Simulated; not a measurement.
# Be₂Ag: input and output

Input file of the program:

```yaml
crystal:
  lattice:
    - [-0.02185788, 3.11978209, 3.15544567]
    - [3.12544393, -0.0376532, 3.171241]
    - [3.19037063, 3.20050511, -0.1025809]
  atoms:
    - { symbol: Ag, position: [0.01282, 0.9986, 0.997516] }
    - { symbol: Ag, position: [0.256966, 0.23857, 0.246355] }
    - { symbol: Be, position: [0.621768, 0.633442, 0.6187] }
    - { symbol: Be, position: [0.133886, 0.621807, 0.614696] }
    - { symbol: Be, position: [0.626465, 0.622307, 0.125816] }
    - { symbol: Be, position: [0.631551, 0.122279, 0.615299] }
kpoints:
  mp_grid: { grid: [5, 5, 5], shift: [0.0, 0.0, 0.0] }
magnetization:
  spin_polarized: false
scf:
  occupations: { method: gaussian, width: 0.2394 }
  lower_state_search: "off"
  max_iter: 200
hamiltonian:
  pseudopotentials: { kind: paw }
  xc: lda
basis:
  ecutwfc: 420
  fft_grid_basis: typed
output:
  forces: true
  stress: true
  eigenvalues: true
  populations: true
  elf: true
  write_potential: true
  volumetric_format: npy
  dos:
    e_range: [-12, 8]
    de: 0.05
    projected: { site_lists: { Ag: [Ag], Be: [Be] } }
checkpoint:
  read: saved_state
```

The run starts from an earlier solution of this cell. 

Output (shortened):

```
Pseudopotentials: kind: paw
Pseudopotential: Ag, paw, valence charge 19, recommended cutoff 420 eV (normal), Ag.paw
Pseudopotential: Be, paw, valence charge 2, recommended cutoff 420 eV (normal), Be.paw
Functional definition: SPW92
  exchange = slater_x
  correlation = pw_c
Crystal: 6 atoms, lattice volume = 64.729 Å³
Basis set: ecut = 420 eV, 1275 PW (Γ)
Bands: 29, of which v1, the nominal top of the filled ones, is band 23 counted from 1 (22 counted from 0)
Symmetry: 1 space group operations
Space group: P1 (ITA 1), of the structure as read, at distance tolerance 4.0e-5 Å
k-points: 63 of 125 (time reversal used)
Initial density: read from a saved state, or passed on in memory by an earlier SCF of this step, an earlier step, the calling program or the single point that the run made first
Functional: x = slater, c = lda
Free energy (F): -15269.2673 eV
Harris-Foulkes:  -15269.2673 eV  (|F-HF|=5.88e-8)
Internal energy: -15269.2263 eV  (E = F + TS)
E sigma→0 (E₀):  -15269.2468 eV
Entropy (-TS):   -0.0410 eV (-6.834 meV/atom)
Fermi energy:    13.3398 eV
--- Forces (eV/Å), atoms counted from 1 ---
  atom   1  Ag    -0.3500    -0.3820    -0.2624
  atom   2  Ag     0.4283     0.1830     0.2590
  atom   3  Be    -0.1655     0.1886    -0.0769
  atom   4  Be     0.1425    -0.0242    -0.1526
  atom   5  Be    -0.1954    -0.0591     0.1628
  atom   6  Be     0.1402     0.0937     0.0702
--- Stress (GPa, compression-positive) ---
       -5.0749      -0.5370       2.7831
       -0.5370      -5.5131       3.8068
        2.7831       3.8068      -7.0575
  P = ⅓ Tr σ = -5.8818 GPa (-58.818 kbar)
```

Origin: a known structure type with other elements, at an estimated volume, so it need not be a known compound. Caveats: the k mesh is coarse if the cell is a metal; wide smearing.

Time and hardware: the run behind this (6 atoms in its input) needed 15 s on one thread (processor not recorded). The program was a development build.
